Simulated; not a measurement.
Question: VO2 (rutile, P4_2/mnm) is relaxed with plane-wave PAW HSE06. What lattice parameters of the conventional cell result?

Answer: a = 4.526 Å, c = 2.849 Å.

These are the values of the symmetrised cell.

Question: Give the free coordinates with the occupied sites.

Answer: In one choice of origin and axes:

| atom | site | symmetry | x | y | z |
|---|---|---|---|---|---|
| V | 2a | m.mm | 0.0000 | 0.0000 | 0.0000 |
| O | 4f | m.2m | 0.3025 | 0.3025 | 0.0000 |

Question: Is it a metal or does it have a gap at this level?

Answer: A gap of 0.14 eV, indirect.

This is a known high-temperature phase of the composition, computed here at zero pressure and temperature. The cell was relaxed with HSE06 under the symmetry of its start; its stability against distortions is not shown here. The final state is ferromagnetic, chosen from 5 collinear starts compared on coarse meshes with r²SCAN (ties went to the first, and starts can fall back to one state), not a proven ground state. Other orbital occupations within this spin state were not tried. The hybrid was solved on a coarse mesh, the path and, where they were found, the r²SCAN edge points; its band edges are the extreme levels among these.

Potentials: the earlier of the program's two PAW sets.
